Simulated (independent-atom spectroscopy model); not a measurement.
**Angle-resolved photoemission from 1.4 nm Zr on InP**

Simulated: angle-resolved photoelectron peak ratio of a uniform film on a substrate, with effective attenuation lengths from TPP-2M inelastic mean free paths (nominal band gaps) corrected for elastic scattering by the single-scattering albedo, Dirac-Hartree-Slater cross sections, magic-angle geometry in the dipole approximation. Angles are from the surface normal. Film Zr (6.4 g/cm³) on InP (4.81 g/cm³), photon energy 5414.7 eV, peaks Zr 2p3/2 (film) and In 2p3/2 (substrate).

Attenuation lengths: 4.81 nm for the film peak in the film, 2.73 nm for the substrate peak in the film and 2.98 nm in the substrate.

The ratio is R = R∞·[1 − exp(−d/(L_f cos θ))]/exp(−d/(L_s cos θ)), with L_f and L_s the first two lengths and R∞ = 1.479 the ratio of the bulk signals, which holds the third.

```
emission angle (°)  film/substrate ratio
                 0                 0.625
                10                 0.638
                20                 0.681
                30                 0.765
                40                 0.915
                45                  1.03
                50                  1.20
                55                  1.44
```
